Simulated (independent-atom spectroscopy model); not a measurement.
# Angle-resolved photoemission from 0.61 nm La on Si

Simulated: angle-resolved photoelectron peak ratio of a uniform film on a substrate, with effective attenuation lengths from TPP-2M inelastic mean free paths (nominal band gaps) corrected for elastic scattering by the single-scattering albedo, Dirac-Hartree-Slater cross sections, magic-angle geometry in the dipole approximation. Angles are from the surface normal. Film La (6.05 g/cm³) on Si (2.33 g/cm³), photon energy 1486.7 eV, peaks La 3d5/2 (film) and Si 2s (substrate).

Attenuation lengths: 1.18 nm for the film peak in the film, 2.11 nm for the substrate peak in the film and 2.75 nm in the substrate.

The ratio is R = R∞·[1 − exp(−d/(L_f cos θ))]/exp(−d/(L_s cos θ)), with L_f and L_s the first two lengths and R∞ = 6.467 the ratio of the bulk signals, which holds the third.

```tsv
emission angle (°)	film/substrate ratio
0	3.49
10	3.55
20	3.73
30	4.06
40	4.64
45	5.05
50	5.61
55	6.37
```
